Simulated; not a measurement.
ZrIr (rock salt, Fm-3m) under volume change, DFT-PBEsol with PAW potentials, scaled uniformly.

```tsv
V (Å³/atom)	E − E(relaxed) (meV/atom)	P (GPa)
17.544	97.7	19.58
18.122	41.0	12.00
18.701	[?]	[?]
19.279	0.0	0.00
19.857	8.7	-4.72
20.436	[?]	[?]
21.014	71.2	-12.19
```

Q: What belongs in the gaps?

A: 
- 18.701, E − E(relaxed) (meV/atom): 9.7
- 18.701, P (GPa): 5.53
- 20.436, E − E(relaxed) (meV/atom): 33.2
- 20.436, P (GPa): -8.75

Q: What does a third-order Birch–Murnaghan fit give for V₀, B₀ and B′?

A: V₀ = 19.28 Å³/atom, B₀ = 170 GPa, B′ = 4.3.

The start of the workflow was typed in or built on a structure type; neither database checked (COD, Materials Project) lists it. COD files the formula under space group No. 221, so this cell is another polymorph or a model. Whether it is the stable phase at ambient conditions was not checked. The PBEsol relaxation kept the symmetry of its start; of distortions, only those at the zone centre were tested. No spin polarisation was allowed. Scalar-relativistic: spin–orbit coupling is off unless named, which matters more the heavier the elements.

Potentials: the earlier of the program's two PAW sets. The files were generated under PBE; for other functionals the program regenerates the frozen cores, and for LDA and PBEsol the local potential too.
